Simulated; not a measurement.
Mg$_{4}$Te$_{3}$S in space group Pmm2 (No. 25; Pearson symbol oP8) at seven volumes, LDA in a plane-wave PAW code, shape and atoms relaxed at each. One row is withheld.

```csv
V (Å³/atom),P (GPa),gap on the k-mesh (eV)
26.645,?,?
27.523,2.98,1.79
28.402,1.39,1.77
29.280,0.00,1.75
30.159,-1.18,1.71
31.037,-2.20,1.66
31.915,-3.08,1.60
```

**Question.** Fit the shown pressures and predict the withheld one.

**Answer.** P = (3/2)B₀(x^(7/2) − x^(5/2))[1 + (3/4)(B′ − 4)(x − 1)] with x = (V₀/V)^(2/3). Least squares on the six rows gives V₀ = 29.284 Å³/atom, B₀ = 42.5 GPa, B′ = 3.98. At V = 26.645, x = 1.0650 and P = 4.84 GPa. The run itself gave 4.77 GPa.

**Question.** Do the same for the gap.

**Answer.** A parabola in y = ln(V/V₀) gives E_g = 1.75 + (-1.1)y + (-7)y² eV; at y = -0.0944 that is 1.79 eV. The run gave 1.79 eV.

The workflow started from a Materials Project entry (that database holds measured and hypothetical structures alike); the Crystallography Open Database copy checked does not list it. Its standing as an ambient phase is unchecked. Symmetry was held in the LDA relaxation; of distortions, only those at the zone centre were tested. Spin–orbit coupling is left out wherever it is not named.

Potentials: the later of the program's two PAW sets.
